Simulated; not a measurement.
LiTaO3 in space group R3c (No. 161; Li on 6a, Ta on 6a, O on 18b) at seven volumes, DFT-HSE06 with PAW potentials, shape and atoms relaxed at each. One row is withheld.

```tsv
V (Å³/atom)	P (GPa)	gap on the k-mesh (eV)
9.563	?	?
9.879	9.48	5.66
10.194	4.34	5.53
10.509	-0.01	5.42
10.825	-3.59	5.34
11.140	-6.29	5.28
11.455	-8.03	5.24
```

Task: Fit the shown pressures and predict the withheld one.

Result: P = (3/2)B₀(x^(7/2) − x^(5/2))[1 + (3/4)(B′ − 4)(x − 1)] with x = (V₀/V)^(2/3). Least squares on the six rows gives V₀ = 10.501 Å³/atom, B₀ = 127 GPa, B′ = 6.87. At V = 9.563, x = 1.0644 and P = 16.32 GPa. The run itself gave 15.43 GPa.

Task: Do the same for the gap.

Result: A parabola in y = ln(V/V₀) gives E_g = 5.42 + (-3.1)y + (12)y² eV; at y = -0.0936 that is 5.82 eV. The run gave 5.78 eV: the gap still changes smoothly, but the parabola, extrapolated beyond the fitted volumes, comes out slightly too high.

Symmetry was held in the HSE06 relaxation. No spin polarisation was allowed. Scalar-relativistic: spin–orbit coupling is off unless named, which matters more the heavier the elements.

Potentials: the later of the program's two PAW sets.
